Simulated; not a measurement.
Monolayer WGe₂N₄ (MA2Z4 (prismatic core, outer Z over the empty site)-type, P-6m2 in the vacuum cell, 7 atoms) under equal strain ε along x and y, atoms relaxed, plane-wave PAW PBE. Strained cells keep size and symmetry, so buckling is not allowed; words on stability below refer to the unstrained layer.

```json
[
 {"ε (%)": "-4", "tension xx (N/m)": "-27.77", "gap on the k-mesh (eV)": "2.17"},
 {"ε (%)": "-2", "tension xx (N/m)": "-12.82", "gap on the k-mesh (eV)": "1.66"},
 {"ε (%)": "0", "tension xx (N/m)": "0.00", "gap on the k-mesh (eV)": "1.26"},
 {"ε (%)": "2", "tension xx (N/m)": "?", "gap on the k-mesh (eV)": "?"},
 {"ε (%)": "4", "tension xx (N/m)": "19.91", "gap on the k-mesh (eV)": "0.70"}
]
```

Problem. Fit the shown tensions and predict the withheld one.

Solution. A parabola gives σ = 0.04 + 595.7ε + (-2475)ε² N/m, whose slope estimates C11 + C12. At ε = 0.02 that is 10.96 N/m. The run itself gave 10.87 N/m.

Problem. Do the same for the gap, with a straight line.

Solution. E_g = 1.36 + (-18.01)ε eV gives 1.00 eV. The run gave 0.95 eV.

The layer was typed in or built on a layer type; whether it exists free-standing was not checked. The PBE relaxation kept the symmetry of its start; its stability against distortions is not shown here. The run is not spin-polarised. Scalar-relativistic: spin–orbit coupling is off unless named, which matters more the heavier the elements.

Potentials: the later of the program's two PAW sets.
